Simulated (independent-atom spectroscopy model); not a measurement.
# X-ray reflectivity of CaF₂ / Al₂O₃

Model calculation of the specular X-ray reflectivity by Parratt recursion with Névot-Croce roughness and Henke factors; no beam divergence or background; θ is the grazing angle of incidence, not 2θ. Photon energy 17479.3 eV; layers from the top.

```
layer  density (g/cm³)  thickness (nm)  roughness of its top (nm)
 CaF₂             3.14            2.08                       0.51
Al₂O₃             3.95       substrate                       0.33
```

(θ (°), log₁₀ R): (0.100, 0.00), (0.150, -0.95), (0.200, -1.83), (0.250, -2.40), (0.300, -2.88), (0.350, -3.30), (0.400, -3.68), (0.450, -4.03), (0.500, -4.31), (0.550, -4.51), (0.600, -4.65), (0.650, -4.75), (0.700, -4.84), (0.750, -4.93), (0.800, -5.04), (0.850, -5.16), (0.900, -5.29), (0.950, -5.45), (1.000, -5.62), (1.050, -5.81), (1.100, -6.03), (1.150, -6.27), (1.200, -6.54), (1.250, -6.85), (1.300, -7.23), (1.350, -7.69), (1.400, -8.32)

The reflectivity stays below one half from 0.15° on. Away from its ends the grid shows no minima deeper than 0.02 in log₁₀ R, and log₁₀ R is -8.3 at 1.4°.
